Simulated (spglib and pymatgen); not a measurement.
Space group P-3m1 (No. 164); a = 4.149 Å, b = 4.149 Å, c = 7.007 Å, α = 90.00°, β = 90.00°, γ = 120.00°

```json
[
 {"atom": "Ca", "site": "1a", "symmetry": "-3m.", "x": "0.0000", "y": "0.0000", "z": "0.0000"},
 {"atom": "Zn", "site": "2d", "symmetry": "3m.", "x": "0.6667", "y": "0.3333", "z": "0.3695"},
 {"atom": "As", "site": "2d", "symmetry": "3m.", "x": "0.3333", "y": "0.6667", "z": "0.2605"}
]
```

In a 2×2×2 supercell of the conventional cell, repeated periodically, the Ca atom at (0.0000, 0.0000, 0.0000) of the first cell is removed; no atom relaxes.

### Question
Which space group has the crystal after this change?

### Answer
Trigonal, point group -3m (order 12, from 12), Pearson symbol hP39. (No energy is implied.) Sites in one of the equivalent settings:

Space group P-3m1 (No. 164); a = 8.297 Å, b = 8.297 Å, c = 14.015 Å, α = 90.00°, β = 90.00°, γ = 120.00°

| atom | site | symmetry | x | y | z |
|---|---|---|---|---|---|
| Ca | 1b | -3m. | 0.0000 | 0.0000 | 0.5000 |
| Ca | 3e | .2/m. | 0.0000 | 0.5000 | 0.0000 |
| Ca | 3f | .2/m. | 0.5000 | 0.5000 | 0.5000 |
| Zn | 6i | .m. | 0.1667 | 0.3333 | 0.3152 |
| Zn | 6i | .m. | 0.3333 | 0.1667 | 0.1848 |
| Zn | 2d | 3m. | 0.6667 | 0.3333 | 0.3152 |
| Zn | 2d | 3m. | 0.3333 | 0.6667 | 0.1848 |
| As | 6i | .m. | 0.1667 | 0.3333 | 0.1302 |
| As | 6i | .m. | 0.3333 | 0.1667 | 0.3698 |
| As | 2d | 3m. | 0.6667 | 0.3333 | 0.1302 |
| As | 2d | 3m. | 0.3333 | 0.6667 | 0.3698 |

Coordinates from mp-9571 of the Materials Project (computed, not measured). (spglib and pymatgen; tolerance 0.01 Å.)
